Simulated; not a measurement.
Zone-centre phonons of ScSi₂ at 25 GPa: input and output

These are results of DFT PBEsol, scalar-relativistic, plane waves, PAW, not measurements.

Launched with:
```bash
dft run input.yaml --threads 1 --pin off --max-ram 3072MiB --backend cpu --events-out ev --progress --plain --runs-dir out
```

Input (bare energies are in eV):
```yaml
crystal:
  lattice:
    - [3.8472445718, 0.0, 0.0]
    - [-1.9236222859, 3.3318115337, 0.0]
    - [0.0, 0.0, 3.2041341774]
  atoms:
    - { symbol: Sc, position: [0.0, 0.0, 0.0] }
    - { symbol: Si, position: [0.3333333333, 0.6666666667, 0.5] }
    - { symbol: Si, position: [0.6666666667, 0.3333333333, 0.5] }
basis:
  ecutwfc: 420
kpoints:
  mp_grid: { grid: [12, 12, 12] }
hamiltonian:
  xc: pbesol
scf:
  occupations: { method: fermi_dirac, width: 0.15 }
output:
  eigenvalues: true
phonons:
  method: dfpt
  eigenvectors: true
```

Results section of the output:
```
--- Phonons (Γ-DFPT): 4 representative perturbations + reference, on 301 of 1728 k-points (Σ response iterations 12) ---
  k mesh reduced under 4 symmetry operations, with k and −k counted as one. Each operation leaves every solved displacement unchanged or reverses it
  ASR residual: 1.813e-3 → 0.000e0 eV/Å²; symmetrization residual: 3.460e-7 eV/Å²
  ASR residual per site (eV/Å²): 1.81e-3 2.62e-5 2.62e-5
  Γ frequencies (cm⁻¹): 0.00 0.00 0.00 176.82 299.57 299.57 354.78 564.33 564.33
  non-analytic LO–TO correction: not included (Born effective charges unavailable; polar crystals: no LO–TO splitting at Γ)
```

It took 64 s on 1 thread of Arm Neoverse V2 (shared host), peak memory 0.87 GiB.

In a metal, frequencies and elastic constants depend on the k mesh and the smearing, soft modes and shear constants most. Other phases may be more stable at this pressure.